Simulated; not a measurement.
The relaxed structure here is a generated cell of Zr: the first start was made by placing the elements on the sites of a structure type, and the end was not matched to a known phase here, so it may be hypothetical. Known forms of Zr include space group No. 194.

A relaxed structure of Zr. Space group P6/mmm (No. 191), AFLOW prototype A_hP1_191_a (A_f, as in Sn). Level of theory: PBE (plane waves to 420 eV, PAW, scalar-relativistic).

```xyz
1
Lattice="3.0164 0.0000 0.0000 -1.5082 2.6122 0.0000 0.0000 0.0000 3.0289" Properties=species:S:1:pos:R:3 pbc="T T T"
Zr     0.0000     0.0000     1.5144
```

| Item | Result |
|---|---|
| Volume per atom | 23.87 Å³ |
| Band gap | no gap (metallic) |
| Density of states at the Fermi level | about 0.72 states/eV/atom (0.05 eV Fermi–Dirac broadening, 18×18×15 k-mesh) |
| Shortest distances | Zr–Zr 3.02 Å |
| k-mesh | 18×18×15 |

Band energies at high-symmetry points (eV from the Fermi level; labels of this space group; no spin-orbit coupling), from −5 eV up to 3.1 eV:

| point | energies |
|---|---|
| Γ | -1.61 1.32 1.32 |
| M | -2.69 -0.51 1.52 2.08 |
| K | -0.31 -0.23 -0.23 3.03 3.03 |
| A | -2.49 0.05 1.85 1.85 |
| L | -2.66 -1.55 2.17 |
| H | -1.25 -1.25 1.37 1.37 |

No spin polarisation in the result.

The run could not lose the symmetry of its start: the end is stationary, and may be a saddle point rather than a minimum.

It was reached from a disturbed copy of a Pm-3m (No. 221) cell (AFLOW prototype A_cP1_221_a (A_h)), against which it lies -0.51 eV/atom.
